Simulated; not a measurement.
# Migration of Ni in CdS

Computed with an electronic-structure code, DFT PBE, scalar-relativistic, plane waves, PAW. Settings: 420 eV cutoff, 2×2×2 k-mesh, Gaussian smearing of 0.02 eV, collinear spin.

Host crystal, relaxed:

```xyz
4
Lattice="4.1973 0.0000 0.0000 -2.0987 3.6350 0.0000 0.0000 0.0000 6.8307" Properties=species:S:1:pos:R:3 pbc="T T T"
Cd    2.0987    1.2117    3.4171
Cd    0.0000    2.4233    0.0017
S     2.0987    1.2117    5.9888
S     0.0000    2.4233    2.5734
```

In a supercell of 12 host sites, Ni trades places with a neighbouring Cd vacancy, moving 4.15 Å between the relaxed ends. Climbing-image nudged elastic band at fixed cell with images 0 (start) to 6 (end), the path measured over all atoms, converged to 0.05 eV/Å; the order of the saddle wasn't checked, and the small cell leaves errors of about a tenth of an eV.

Supercell rows in host cell vectors: 0 0 1; -2 -1 0; 1 -1 0. Ni was set at (0.667, 0.333, 0.500) of the host cell.

At the relaxed start Ni has 1 S at 2.13 Å, 1 S at 2.19 Å, 2 S at 2.32 Å.

With moments and this functional the run may sit in a state above the lowest one.

Task: What barrier does the band give, and what surrounds the atom at the top?

Result: 1.61 eV at image 4, where Ni has 1 S at 2.09 Å, 1 S at 2.11 Å.

Cost: 1 run of about 48 core-minutes, on Intel Xeon Platinum 8488C (Sapphire Rapids) (shared hosts).